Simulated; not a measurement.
TiGa3: stiffness from a series of strains

```
CELL_PARAMETERS angstrom
-1.89450 1.89450 4.36700
1.89450 -1.89450 4.36700
1.89450 1.89450 -4.36700
ATOMIC_POSITIONS crystal
Ti 0.00000 0.00000 0.00000
Ga 0.50000 0.50000 0.00000
Ga 0.75000 0.25000 0.50000
Ga 0.25000 0.75000 0.50000
```

Atom numbers follow the list: Ti1, Ga2, Ga3, Ga4.

Conventional cell: a = 3.789 Å, b = 3.789 Å, c = 8.734 Å, α = 90.00°, β = 90.00°, γ = 90.00°. Ti (atom 1) has 12 Ga at 2.68 to 2.89 Å as nearest neighbours. Ga (atom 2) is surrounded by 4 Ti at 2.68 Å and 8 Ga at 2.89 Å. Around Ga (atom 3) lie 8 Ga at 2.68 to 2.89 Å and 4 Ti at 2.89 Å.

The geometry is COD entry 1522707, unchecked; take it as a test cell.

Spin polarisation is left out, and whether a magnetic state lies lower isn't shown here.

These are results of DFT, PBEsol, all-electron LAPW, scalar-relativistic, not measurements.

Settings: a Γ-centred 14×14×14 k mesh, Fermi–Dirac smearing of 0.05 eV, basis error target 0.5 meV/atom, no spin polarisation.

The strain is applied along the Cartesian axes of the cell as listed (the other components stay zero). Fractional coordinates are held (clamped ions).

σ is the change of stress from the unstrained cell, whose pressure is -3.13 GPa (positive in compression); in σ tension is positive, so slopes are stress–strain coefficients at that pressure. In a metal the k mesh adds noise.

Only quantities that a quadratic follows smoothly over the whole series are listed; rougher ones are left out.

```csv
εxx = εyy,σzz (GPa),σxx (GPa)
-0.0200,-1.90,-5.92
0.0000,0.00,0.00
0.0100,0.85,2.45
0.0200,1.64,4.60
```

Fit the series and read off the stiffness at zero strain.

Least-squares fits y = p0 + p1 x + p2 x² to the rows give σzz (GPa): p1 = 88.5, p2 = -320; σxx (GPa): p1 = 263, p2 = -1600. So C13 + C23 = 88 GPa and C11 + C12 = 263 GPa, for these axes.

One run, at εxx = εyy = -0.0100, is withheld. Predict its row.

The fits give -0.92, -2.80; the run gave -0.92, -2.78.

Time and hardware: 5 timed runs behind this (inputs of 4 atoms) needed 69 s to 1.9 min of wall time each (median 1.7 min), on one thread of AMD EPYC 9R45 (Zen 5) or Intel Xeon 6975P-C (Granite Rapids). Launch command: `dft run input.yaml --threads 1 --pin off --max-ram 4096MiB --backend cpu --events-out ev --progress --plain --runs-dir out`. The hosts were shared, so the times are rough. The program was a development build.
